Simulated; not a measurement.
zincblende-structured FrI

The computed numbers are results of r²SCAN, scalar-relativistic (no spin polarisation) in a plane-wave PAW code at 600 eV, 6×6×6 k-mesh, Gaussian smearing of 0.05 eV. The datasets are the program's generated set soft_2.

```cif
data_structure
_symmetry_space_group_name_H-M 'F-43m'
_symmetry_Int_Tables_number 216
_cell_length_a 8.8941
_cell_length_b 8.8941
_cell_length_c 8.8941
_cell_angle_alpha 90.000
_cell_angle_beta 90.000
_cell_angle_gamma 90.000
_cell_volume 703.58
loop_
_atom_site_label
_atom_site_type_symbol
_atom_site_symmetry_multiplicity
_atom_site_Wyckoff_symbol
_atom_site_fract_x
_atom_site_fract_y
_atom_site_fract_z
_atom_site_occupancy
Fr1 Fr 4 a 0.00000 0.00000 0.00000 1
I1 I 4 d 0.25000 0.25000 0.75000 1
```

The cell came from substitution into a structure type; whether the compound takes it is for experiment to say.

The cell above was scaled in volume, its shape and atoms being fixed by the lattice's symmetry. Energies are counted from the cell above.

```json
{"V (Å³/atom)": "84.43", "ΔE (meV/atom)": "2.7", "P (GPa)": "0.26", "gap on the mesh (eV)": "4.01"}
{"V (Å³/atom)": "86.19", "ΔE (meV/atom)": "0.6", "P (GPa)": "0.12", "gap on the mesh (eV)": "4.00"}
{"V (Å³/atom)": "87.95", "ΔE (meV/atom)": "0.0", "P (GPa)": "0.00", "gap on the mesh (eV)": "4.00"}
{"V (Å³/atom)": "89.71", "ΔE (meV/atom)": "0.6", "P (GPa)": "-0.11", "gap on the mesh (eV)": "3.98"}
{"V (Å³/atom)": "91.47", "ΔE (meV/atom)": "2.3", "P (GPa)": "-0.20", "gap on the mesh (eV)": "3.97"}
{"V (Å³/atom)": "94.10", "ΔE (meV/atom)": "6.6", "P (GPa)": "-0.32", "gap on the mesh (eV)": "3.96"}
```

(1) What do the points give for the equilibrium volume, the bulk modulus and its pressure derivative (third-order Birch–Murnaghan)?

Answer:

(1) V0 = 87.95 Å³/atom, B0 = 5.6 GPa, B0′ = 4.9.

B0·V0 = 5.6 GPa × 87.95 Å³ = 3.09 eV/atom sets the scale: near the minimum ΔE ≈ ½ B0 V0 x², with x = V/V0 − 1, and a pressure of 0.06 GPa squeezes the volume by about 1 %. At the ends of the curve: x = −4.0 % predicts 2.5 meV/atom and the run gives 2.7; x = +7.0 % predicts 7.6 meV/atom and the run gives 6.6. The lopsidedness is anharmonic: atoms resist being pushed together more than being pulled apart.

Semilocal functionals underestimate band gaps, commonly by a third or more. These numbers lack spin–orbit coupling. The program warned that the potential is rough where the density is thin (voids or gaps), so long spacings are poorly fixed.

Cost: 6 of the runs behind this (r2SCAN single point; inputs of 2 atoms) took 18 to 82 s of wall time each (median 20 s), on 2 threads (processor not recorded). Launch command: `dft run input.yaml --threads 2 --pin off --max-ram 3072MiB --backend cpu --events-out ev --progress --plain --runs-dir out`. The program was a development build.
